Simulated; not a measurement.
Given:

Relaxed YPd$_{2}$Si$_{2}$ (space group I4/mmm):

```
YPd2Si2
1.0
   -2.07704     2.07704     4.98975
    2.07704    -2.07704     4.98975
    2.07704     2.07704    -4.98975
Y Si Pd
1 2 2
Direct
  0.00000   0.00000   0.00000
  0.61681   0.61681   0.00000
  0.38319   0.38319   0.00000
  0.75000   0.25000   0.50000
  0.25000   0.75000   0.50000
```

Scan: atom 3 (Si, nearest neighbour Si at 2.331 Å; its periodic images, 4.2 Å or more away, move with it) is displaced along Cartesian z, direction (0.000, 0.000, 1.000) in Cartesian axes, by s. The other atoms stay.

All values below come from PBE (plane waves to 420 eV, PAW, scalar-relativistic). k mesh 13×13×13 (Γ-centred), Fermi-Dirac smearing 0.05 eV. E stands for the smeared free energy. Left out: 1 of 11 points, with atoms too close for the PAW data. With partly filled bands, energies and forces of such displacements shift with the k mesh and the smearing. YPd2Si2 is run without spin polarisation. YPd2Si2 was relaxed with its symmetry unable to fall. The zero of ΔE is the undisplaced structure.

The scan covers s from -0.700 to 0.560 Å in 10 points.

Q: Is this a single well or a double well?

A: A single well with its minimum at or next to zero displacement.

Q: Is the energy the same for displacements of ±0.560 Å, and if not, which side lies higher?

A: Not even: the positive side lies higher at ±0.560 Å. With its periodic images moving along, the atom's site symmetry in this cell is 4mm.

Q: What force acts on the atom along the line at s = -0.700 Å?

A: 5.41 eV/Å.

Q: What is the energy change at s = 0.560 Å?

A: 3511 meV/cell.

Q: What is the force constant k = d²E/ds² of this move at s = 0?

A: 12.7 eV/Å².

(A displaced cell: forces are minus the slopes of the energy, force constants its curvatures, and phonons follow from these.)
